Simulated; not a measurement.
Si in space group Cmcm (No. 63; Si on 8f, Si on 8f, Si on 8f) at seven volumes, DFT-PBEsol with PAW potentials, shape and atoms relaxed at each. One row is withheld.

```json
[
 {"V (Å³/atom)": "19.620", "P (GPa)": "?", "gap on the k-mesh (eV)": "?"},
 {"V (Å³/atom)": "20.267", "P (GPa)": "5.69", "gap on the k-mesh (eV)": "0.27"},
 {"V (Å³/atom)": "20.914", "P (GPa)": "2.63", "gap on the k-mesh (eV)": "0.34"},
 {"V (Å³/atom)": "21.561", "P (GPa)": "0.00", "gap on the k-mesh (eV)": "0.40"},
 {"V (Å³/atom)": "22.207", "P (GPa)": "-2.25", "gap on the k-mesh (eV)": "0.45"},
 {"V (Å³/atom)": "22.854", "P (GPa)": "-4.16", "gap on the k-mesh (eV)": "0.50"},
 {"V (Å³/atom)": "23.501", "P (GPa)": "-5.79", "gap on the k-mesh (eV)": "0.55"}
]
```

Fit the shown pressures and predict the withheld one.

Third-order Birch–Murnaghan: P = (3/2)B₀(x^(7/2) − x^(5/2))[1 + (3/4)(B′ − 4)(x − 1)] with x = (V₀/V)^(2/3). Least squares on the six rows gives V₀ = 21.560 Å³/atom, B₀ = 80.72 GPa, B′ = 4.25. At V = 19.620, x = 1.0649 and P = 9.30 GPa. The run itself gave 9.24 GPa.

Do the same for the gap.

A parabola in y = ln(V/V₀) gives E_g = 0.40 + (1.9)y + (-2)y² eV; at y = -0.0943 that is 0.20 eV. The run gave 0.21 eV.

The workflow started from a Materials Project entry (that database holds measured and hypothetical structures alike); the Crystallography Open Database copy checked does not list it. It is not the phase usual at ambient conditions (space group No. 227). Symmetry was held in the PBEsol relaxation; whether a distortion lowers the energy is not shown.

Potentials: the earlier of the program's two PAW sets. The files were generated under PBE; for other functionals the program regenerates the frozen cores, and for LDA and PBEsol the local potential too.
